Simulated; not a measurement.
Formation energies at 0 K from plane-wave PAW r²SCAN, against the elements in the same set-up, with no fitted corrections:

| phase | ΔH_f (eV/atom) |
|---|---|
| CuSe, Cmcm (Cu on 8f, Cu on 4c, Se on 4c, Se on 8f) | -0.184 |
| CuSe2, Pnnm (Cu on 2a, Se on 4g) | -0.135 |

Task: Is Cu3Se2, P-42_1m (Cu on 2a, Cu on 4e, Se on 4e) stable against these phases and the elements? Estimate its formation energy too.

Result: Its ΔH_f is -0.190 eV/atom. The lowest competing mixture is 0.80 CuSe + 0.20 Cu (fractions of atoms) at -0.147 eV/atom, so it lies 43 meV/atom below it and is stable within this set. The full set behind this holds at least three quarters of the ordered compounds of these elements in the selection from the Crystallography Open Database that was checked; others could change the result.

Standing as an ambient phase not checked: Cu3Se2, P-42_1m (Cu on 2a, Cu on 4e, Se on 4e); CuSe, Cmcm (Cu on 8f, Cu on 4c, Se on 4c, Se on 8f); CuSe2, Pnnm (Cu on 2a, Se on 4g). All cells were relaxed under the symmetry of their starts (and spin orders); stability against distortions was not tested throughout. Rows with no word on spin ran without spin polarisation. Spin–orbit coupling is left out wherever it is not named.

Potentials: the later of the program's two PAW sets.

Formation energies count from the lowest solids of the elements computed at the same level, not from gases.
